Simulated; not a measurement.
A starting guess for Pd:

```xyz
2
Lattice="0.0000 2.8586 2.8586 2.8586 0.0000 2.8586 2.8586 2.8586 0.0000" Properties=species:S:1:pos:R:3 pbc="T T T"
Pd     0.0000     0.0000     0.0000
Pd     1.4293     1.4293     1.4293
```

Problem. What pressure does PBE (plane waves, PAW) find here?

Solution. 3.5 GPa.

Problem. Cell and atoms are relaxed under the start's symmetry. What changes?

Solution. The volume grows by 4.8 % and the energy changes by -12 meV/atom; space group Fd-3m. Structure at the end of this first relaxation, on a coarse k-mesh:
```xyz
2
Lattice="0.0000 2.9038 2.9038 2.9038 0.0000 2.9038 2.9038 2.9038 0.0000" Properties=species:S:1:pos:R:3 pbc="T T T"
Pd     0.0000     0.0000     0.0000
Pd     1.4519     1.4519     1.4519
```

The start of the workflow was typed in or built on a structure type; neither database checked (COD, Materials Project) lists it. It is not the phase usual at ambient conditions (space group No. 225). The PBE relaxation kept the symmetry of its start; whether a distortion lowers the energy is not shown. The run is not spin-polarised.

Potentials: the earlier of the program's two PAW sets.
